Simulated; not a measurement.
Values for one crystal, relaxed and computed with PBEsol in a plane-wave PAW code; other levels are named.

| Item | Result |
|---|---|
| Volume per atom | 34.62 Å³ |
| Electronic character | no gap, with almost no states at the Fermi level (zero-gap or semimetallic) |
| Formation energy from the elements (no fitted shifts) | -0.072 eV/atom |
| Density of states at the Fermi level | 0.01 states/eV per atom (mean over ±0.08 eV) |
| Zone-centre stability | no imaginary mode at Γ |
| Bulk modulus (Birch–Murnaghan fit) | 42.6 GPa |
| Gap with spin–orbit coupling | none (metallic) |

### Question
Pick the material that matches.
(A) GaSb, zinc blende
(B) InSb, P6_3mc (In on 2b, Sb on 2b, In on 2a, Sb on 2a)
(C) MoN, P6_3mc (Mo on 6c, Mo on 2a, N on 6c, N on 2b)
(D) InGa3Sb3As, Pmm2 (Pearson symbol oP8)

### Answer
B, InSb, P6_3mc (In on 2b, Sb on 2b, In on 2a, Sb on 2a)

The start of the workflow was typed in or built on a structure type; neither database checked (COD, Materials Project) lists it. It is not the phase usual at ambient conditions (space group No. 216). The cell was relaxed with PBEsol under the symmetry of its start. The references are the lowest solids computed at this level, not always the standard phases. Spin–orbit coupling is left out wherever it is not named.

Potentials: the earlier of the program's two PAW sets. The files were generated under PBE; for other functionals the program regenerates the frozen cores, and for LDA and PBEsol the local potential too.
